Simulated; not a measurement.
OsO2:
```cif
data_O4Os2
_chemical_formula_sum 'Os2 O4'
_space_group_name_H-M_alt 'P42/mnm'
_space_group_IT_number 136
_space_group_name_Hall '-P 4n 2n'
_cell_length_a 4.45395
_cell_length_b 4.45395
_cell_length_c 3.18145
_cell_angle_alpha 90.000
_cell_angle_beta 90.000
_cell_angle_gamma 90.000
loop_
_atom_site_label
_atom_site_type_symbol
_atom_site_symmetry_multiplicity
_atom_site_Wyckoff_symbol
_atom_site_fract_x
_atom_site_fract_y
_atom_site_fract_z
_atom_site_occupancy
Os1 Os 2 a 0.00000 0.00000 0.00000 1
O1 O 4 f 0.30875 0.30875 0.00000 1
```

Relaxed at zero pressure with DFT-PBEsol with PAW potentials.

Question: The volume is raised by 9 % and shape and atoms relax at that volume. What pressure results, and how do the axes share the change?

Answer: -21.3 GPa; a 3.7 %, b 3.7 %, c 1.3 %; the energy rises by 68 meV/atom.

Question: Give the new structure.

Answer: 
Space group P4₂/mnm (No. 136); a = 4.619 Å, b = 4.619 Å, c = 3.224 Å, α = 90.00°, β = 90.00°, γ = 90.00°

| atom | site | symmetry | x | y | z |
|---|---|---|---|---|---|
| Os | 2a | m.mm | 0.0000 | 0.0000 | 0.0000 |
| O | 4f | m.2m | 0.3080 | 0.3080 | 0.0000 |

The phase is kept; no other phase was compared at this pressure.

Space group P4_2/mnm (rutile). The workflow started from an entry of the Crystallography Open Database (COD). Whether it is the stable phase at ambient conditions was not checked. The PBEsol relaxation kept the symmetry of its start; its stability against distortions is not shown here. The run is not spin-polarised. Spin–orbit coupling is left out wherever it is not named.

Potentials: the later of the program's two PAW sets.
